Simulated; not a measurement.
# ZrTa: computed property card

ZrTa:
Space group Fm-3m (No. 225); a = 5.575 Å, b = 5.575 Å, c = 5.575 Å, α = 90.00°, β = 90.00°, γ = 90.00°

```
atom  site  symmetry       x       y       z
----  ----  --------  ------  ------  ------
Ta      4a      m-3m  0.0000  0.0000  0.0000
Zr      4b      m-3m  0.5000  0.5000  0.5000
```
(The calculation used a cell of 2 atoms; values per cell refer to that cell.)

Space group Fm-3m (No. 225), rock salt; conventional cell a = b = c = 5.5748 Å, α = β = γ = 90.00°.

Method: PBEsol in a plane-wave PAW code. Geometry: relaxed at this level of theory. Other levels are named where they apply.

**Cell and energy**

```yaml
volume_per_atom: 21.66 Å³
density: 10.43 g/cm³
Formation energy from the elements (no fitted shifts): 1.18 eV/atom
```

**Electronic structure**

```yaml
electronic_character: metallic (no gap)
Density of states at the Fermi level: 2.0 states/eV per atom (mean over ±0.08 eV)
Gap with spin–orbit coupling: none (metallic)
```

**Mechanics**

```yaml
Bulk modulus (Birch–Murnaghan fit): 105 GPa
Pressure derivative B′: 4.0
Elastic constants (relaxed ions, GPa): C11 = 194, C12 = 61.8, C44 = -84.3
mechanical_stability: unstable (C has a negative eigenvalue)
```

**Phonons**

```yaml
highest_zone_centre_frequency: 206 cm^-1
zone_centre_stability: no imaginary mode at Γ
```

The start of the workflow was typed in or built on a structure type; neither database checked (COD, Materials Project) lists it. Its standing as an ambient phase is unchecked. Symmetry was held in the PBEsol relaxation. The run is not spin-polarised. Its formation energy is positive at this level, so the cell may be metastable or incomplete. As this level gives no gap, shear constants depend on the k-mesh and smearing (Fermi–Dirac, 0.1 eV here). As this level gives no gap, phonon frequencies hold no LO–TO term and depend on the k-mesh and smearing (Fermi–Dirac, 0.1 eV here). On the denser mesh and wider smearing of the elastic run this cell carries a stress of 0.4 GPa. The references are the lowest solids computed at this level, not always the standard phases. Scalar-relativistic: spin–orbit coupling is off unless named, which matters more the heavier the elements.

Potentials: the earlier of the program's two PAW sets. The files were generated under PBE; for other functionals the program regenerates the frozen cores, and for LDA and PBEsol the local potential too.
